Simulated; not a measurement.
AlN (rock salt, Fm-3m) is relaxed with the unnamed program at the r²SCAN level (PAW). What lattice parameters of the conventional cell result?

a = 4.038 Å.

Is it a metal or does it have a gap at this level?

A gap of 5.52 eV, indirect.

This is a known high-pressure phase of the composition, computed here at zero pressure and temperature. The cell was relaxed with r²SCAN under the symmetry of its start; its stability against distortions is not shown here.

Potentials: the later of the program's two PAW sets.
